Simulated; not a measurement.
As:
```xyz
2
Lattice="1.8916 1.0921 3.3705 -1.8916 1.0921 3.3705 0.0000 -2.1843 3.3705" Properties=species:S:1:pos:R:3 pbc="T T T"
As     0.0000     0.0000     2.3288
As     0.0000     0.0000     7.7828
```

Relaxed with PBE+D3(BJ). Special points in fractions of this cell's reciprocal vectors: Γ (0.000, 0.000, 0.000); T (0.500, 0.500, 0.500); H2 (0.763, 0.237, 0.500); H0 (0.500, -0.237, 0.237); L (0.500, 0.000, 0.000); S0 (0.368, -0.368, 0.000); S2 (0.632, 0.000, 0.368); F (0.500, 0.000, 0.500).

**Question.** List the band energies nearest the Fermi level at these points for PBE+D3(BJ) (plane waves, PAW).

**Answer.** In eV from the Fermi level; about four levels below and three above (degenerate sets whole), none deeper than 8.9 eV; points with the same levels are listed once.

| k | below | above |
|---|---|---|
| Γ | -5.68 -2.48 -2.16 -2.16 | 2.04 3.05 3.05 |
| T | -1.80 -1.80 -0.70 | 0.30 0.30 1.48 |
| H2 | -6.06 -5.78 -1.15 | 0.95 5.39 5.49 |
| L | -2.66 -2.49 -0.39 -0.37 | 0.19 0.82 9.37 |
| S0 | -6.40 -3.78 -3.61 | 3.23 3.55 5.11 |
| F | -6.41 -4.44 -4.36 | 1.55 5.62 6.65 |

Space group R-3m (A7 (α-As type)). The cell was relaxed with PBE+D3(BJ) under the symmetry of its start. Scalar-relativistic: spin–orbit coupling is off unless named, which matters more the heavier the elements.

Potentials: the later of the program's two PAW sets.
